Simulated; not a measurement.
This cell of Na2S (anti-fluorite) is off equilibrium:

```yaml
crystal:
  lattice:
    - [0.00000, 6.56784, 6.56784]
    - [3.28392, 0.00000, 3.28392]
    - [3.28392, 3.28392, 0.00000]
  atoms:
    - { symbol: Na, position: [0.12411, 0.25059, 0.25059] }
    - { symbol: Na, position: [0.62589, 0.24941, 0.24941] }
    - { symbol: Na, position: [0.37589, 0.74941, 0.74941] }
    - { symbol: Na, position: [0.87411, 0.75059, 0.75059] }
    - { symbol: S, position: [0.01319, 0.99121, 0.99121] }
    - { symbol: S, position: [0.48681, 0.00879, 0.00879] }
```

Calculation: PBE (plane waves to 420 eV, PAW, scalar-relativistic). k mesh 9×9×9 (Γ-centred), Fermi-Dirac smearing 0.05 eV. Stress and pressure are positive under compression. Na2S was relaxed with its symmetry unable to fall.

### Question
Predict the force on every atom, in eV/Å.

### Answer
| atom | Fx | Fy | Fz |
|---|---|---|---|
| Na1 | 0.000 | 0.000 | 0.000 |
| Na2 | 0.027 | -0.027 | -0.027 |
| Na3 | 0.000 | 0.000 | 0.000 |
| Na4 | -0.027 | 0.027 | 0.027 |
| S5 | 0.319 | -0.319 | -0.319 |
| S6 | -0.319 | 0.319 | 0.319 |

(A displaced cell: forces are minus the slopes of the energy, force constants its curvatures, and phonons follow from these.)
